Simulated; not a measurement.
hypothetical Sb (diamond)

```yaml
crystal:
  lattice:
    - [0.00000, 3.49316, 3.49316]
    - [3.49316, 0.00000, 3.49316]
    - [3.49316, 3.49316, 0.00000]
  atoms:
    - { symbol: Sb, position: [0.75000, 0.75000, 0.75000] }
    - { symbol: Sb, position: [0.50000, 0.50000, 0.50000] }
```

Calculation: PBE (plane waves to 420 eV, PAW, scalar-relativistic). Harmonic phonons by density-functional perturbation theory on a 12×12×12 k mesh, in cm⁻¹ and rounded to 5; i marks imaginary ones, q is in fractions of the reciprocal vectors of the cell shown, and the three acoustic modes at Γ are left out. The program warned that its band solver left a few bands short of their tolerance. Sb was placed on the diamond prototype; in this space group it isn't among the measured cells at hand, so it is a hypothetical phase, unless it forms under other conditions; the measured ambient cells at hand have space group No. 166. Sb was relaxed with its symmetry unable to fall. Spin-orbit coupling is left out, though Sb is heavy.

Question: List the wavenumbers at Γ, L = (0.5, 0.0, 0.0), X = (0.5, 0.5, 0.0), with degeneracies.

Answer: 
```
q                           wavenumbers (cm⁻¹)
-------------------  -------------------------
Γ                                     135 (×3)
L = (0.5, 0.0, 0.0)  0 (×2), 70, 100, 120 (×2)
X = (0.5, 0.5, 0.0)  10 (×2), 75 (×2), 85 (×2)
```
